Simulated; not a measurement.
A starting guess for SiN₂:

```yaml
crystal:
  lattice:
    - [4.44000, 0.00000, 0.00000]
    - [0.00000, 4.44000, 0.00000]
    - [0.00000, 0.00000, 4.44000]
  atoms:
    - { symbol: Si, position: [0.00000, 0.50000, 0.50000] }
    - { symbol: Si, position: [0.50000, 0.00000, 0.50000] }
    - { symbol: Si, position: [0.00000, 0.00000, 0.00000] }
    - { symbol: Si, position: [0.50000, 0.50000, 0.00000] }
    - { symbol: N, position: [0.59100, 0.90900, 0.09100] }
    - { symbol: N, position: [0.09100, 0.59100, 0.90900] }
    - { symbol: N, position: [0.59100, 0.59100, 0.59100] }
    - { symbol: N, position: [0.40900, 0.40900, 0.40900] }
    - { symbol: N, position: [0.90900, 0.09100, 0.59100] }
    - { symbol: N, position: [0.90900, 0.40900, 0.09100] }
    - { symbol: N, position: [0.09100, 0.90900, 0.40900] }
    - { symbol: N, position: [0.40900, 0.09100, 0.90900] }
```

**Question.** What pressure and largest force component does PBE (plane waves, PAW) find here?

**Answer.** 10.2 GPa and 1.16 eV/Å.

**Question.** Cell and atoms are relaxed under the start's symmetry. What changes?

**Answer.** The volume grows by 2.1 % and the energy changes by -24 meV/atom; space group Pa-3. Structure at the end of this first relaxation, on a 6×6×6 k-mesh:
```yaml
crystal:
  lattice:
    - [4.47043, 0.00000, 0.00000]
    - [0.00000, 4.47043, 0.00000]
    - [0.00000, 0.00000, 4.47043]
  atoms:
    - { symbol: Si, position: [0.00000, 0.50000, 0.50000] }
    - { symbol: Si, position: [0.50000, 0.00000, 0.50000] }
    - { symbol: Si, position: [0.00000, 0.00000, 0.00000] }
    - { symbol: Si, position: [0.50000, 0.50000, 0.00000] }
    - { symbol: N, position: [0.59500, 0.90500, 0.09500] }
    - { symbol: N, position: [0.09500, 0.59500, 0.90500] }
    - { symbol: N, position: [0.59500, 0.59500, 0.59500] }
    - { symbol: N, position: [0.40500, 0.40500, 0.40500] }
    - { symbol: N, position: [0.90500, 0.09500, 0.59500] }
    - { symbol: N, position: [0.90500, 0.40500, 0.09500] }
    - { symbol: N, position: [0.09500, 0.90500, 0.40500] }
    - { symbol: N, position: [0.40500, 0.09500, 0.90500] }
```

The start of the workflow was typed in or built on a structure type; neither database checked (COD, Materials Project) lists it. Its standing as an ambient phase is unchecked. Symmetry was held in the PBE relaxation; whether a distortion lowers the energy is not shown.

Potentials: the earlier of the program's two PAW sets.
